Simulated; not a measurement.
CaH₂Si₂:
```xyz
5
Lattice="3.2447 0.0000 0.0000 -1.6224 2.8100 0.0000 0.0000 0.0000 41.0000" Properties=species:S:1:pos:R:3 pbc="T T F"
H      0.0000     1.8733    16.7273
Si     0.0000     1.8733    18.2193
Ca     0.0000     0.0000    20.5000
Si     1.6224     0.9367    22.7807
H      1.6224     0.9367    24.2727
```
Free-standing layer in the xy plane with vacuum along z and no interaction between images.

In-plane strain on the r²SCAN+D4-relaxed layer, atoms relaxed; r²SCAN+D4 (plane waves, PAW). Strained cells keep their symmetry and size, so buckling under compression is not allowed; words on stability below refer to the unstrained layer.

| strain x / y (%) | ΔE (meV/atom) | tension xx (N/m) | tension yy (N/m) | thickness (Å) | work function (eV) |
|---|---|---|---|---|---|
| -4 / -4 | 11.8 | -2.98 | -2.98 | 7.63 | 4.71 |
| -2 / -2 | 2.5 | -1.24 | -1.24 | 7.59 | 4.69 |
| -1 / 0 | 0.1 | -0.21 | -0.32 | 7.56 | 4.68 |
| 0 / 0 | 0.0 | 0.00 | 0.00 | 7.55 | 4.67 |
| 1 / 0 | (withheld) | (withheld) | (withheld) | (withheld) | (withheld) |
| 2 / 2 | 1.9 | 0.81 | 0.81 | 7.50 | 4.63 |
| 4 / 4 | (withheld) | (withheld) | (withheld) | (withheld) | (withheld) |

Task: Fill in the missing entries.

Result: 
- 4 / 4, ΔE (meV/atom): 7.2
- 4 / 4, tension xx (N/m): 1.43
- 4 / 4, tension yy (N/m): 1.43
- 4 / 4, thickness (Å): 7.44
- 4 / 4, work function (eV): 4.59
- 1 / 0, ΔE (meV/atom): 0.1
- 1 / 0, tension xx (N/m): 0.13
- 1 / 0, tension yy (N/m): 0.28
- 1 / 0, thickness (Å): 7.53
- 1 / 0, work function (eV): 4.66

Space group P-3m1 (H-capped MSi2 (111) trilayer-type). The layer was typed in or built on a layer type; whether it exists free-standing was not checked. The cell was relaxed with r²SCAN+D4 under the symmetry of its start; that symmetry holds it in an unstable shape. Strain along x alone changes the tension along y more than that along x, so C11 is below C12, and an in-plane shear of the hexagonal cell lowers the energy.

Potentials: the later of the program's two PAW sets.
